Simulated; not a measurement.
The elements of this relaxed trial crystal are hidden behind letters.

```
lattice vectors (Å)
   4.2614    0.0000    0.0000
  -2.1307    3.6905    0.0000
   0.0000    0.0000    2.7612
fractional positions
X 0.3333 0.6667 0.0000
X 0.6667 0.3333 0.0000
Z 0.0000 0.0000 0.5000
```

These are results of DFT PBE, scalar-relativistic, plane waves, PAW, not measurements. Settings of the last relaxation (3-atom cell): 420 eV, 12×12×16 k points, Gaussian smearing of 0.10 eV, no spin polarisation.

```
Space group                                 : P6/mmm (No. 191)
Conventional cell                           : a = 4.261 Å, c = 2.761 Å
Volume per atom                             : 14.47 Å³
Density                                     : 9.07 g/cm³
Energy over the elements                    : −0.36 eV/atom
Gap on the 12×12×16 mesh of the 3-atom cell : 0 eV (a metal)
```

Energies are uncorrected and count from the elements' standard states at the same level.

Task: X is a d-block element of period 4 and Z is a d-block element of period 5. Which elements are they?

Result: X = Zn, Z = Pd, so the formula is Zn2Pd. Density times volume gives a mean mass of 9.07 × 14.47/1.6605 = 79.0 u per atom, and this set has 79.1 u. Among the elements that the hints allow, only these give it. Zn has 3 Zn at 2.46 Å, 2 Zn at 2.76 Å and 6 Pd at 2.82 Å; around Pd lie 2 Pd at 2.76 Å and 12 Zn at 2.82 Å.

A later test with randomly moved atoms led to a structure 6 meV/atom lower, so this end is a saddle point or a shallow minimum.

Wall time of the runs with 3 atoms in the input, where recorded: PBE single point (2 runs), 2 to 5.7 s each; PBE cell relaxation (3 runs), 6.5 to 35 s each. They ran on one thread of Arm Neoverse V2. Launch command: `dft run input.yaml --threads 1 --pin off --max-ram 2560MiB --backend cpu --events-out ev --progress --plain --runs-dir out`. Each time covers all that its run computed. The hosts were shared, and the program was a development build.
